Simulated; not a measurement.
With PBE in a plane-wave PAW code, CaO in the CsCl type structure (Pm-3m) relaxes to a = 2.934 Å. Ca has 8 nearest neighbours from 2.54 Å (cubic); O has 8 nearest neighbours from 2.54 Å (cubic). Its formation energy from the elements is -2.44 eV/atom, with no fitted shifts.

It is gapped at this level: 2.78 eV (indirect). The valence maximum lies at M and the conduction minimum at Γ. The hole mass is 0.33, 2.0, 2.0 mₑ (principal values).

The bulk modulus is 107 GPa.

This is a known high-pressure phase of the composition, computed here at zero pressure and temperature. The PBE relaxation kept the symmetry of its start; its stability against distortions is not shown here. The references are the lowest solids computed at this level, not always the standard phases (solids in place of the gases).

Potentials: the earlier of the program's two PAW sets.
